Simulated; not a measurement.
Y₃Si₅ (P-62m), relaxed and computed with several functionals (plane waves, PAW).

| functional | a (Å) | c (Å) | V (Å³/atom) | ΔH_f (eV/atom) | B₀ by P(V) fit (GPa) |
|---|---|---|---|---|---|
| PBE | 6.584 | 4.194 | 19.68 | -0.69 | 77.2 |
| PBEsol | (withheld) | (withheld) | (withheld) | (withheld) | (withheld) |
| r²SCAN | 6.640 | 4.165 | 19.88 | -0.72 | 77.1 |

Question: Some entries are withheld; supply them.

Answer: 
- PBEsol, a (Å): 6.498
- PBEsol, c (Å): 4.154
- PBEsol, V (Å³/atom): 18.99
- PBEsol, ΔH_f (eV/atom): -0.77
- PBEsol, B₀ by P(V) fit (GPa): 86.7

Typed or built starts, not in the databases checked: Y3Si5, P-62m (Y on 3f, Si on 2d, Si on 3g). All cells were relaxed under the symmetry of their starts (and spin orders); stability against distortions was not tested throughout. Rows with no word on spin ran without spin polarisation. Scalar-relativistic: spin–orbit coupling is off unless named, which matters more the heavier the elements.

Potentials: the later of the program's two PAW sets.

The program is a plane-wave DFT code.

Formation energies count from the lowest solids of the elements computed at the same level, not from gases.
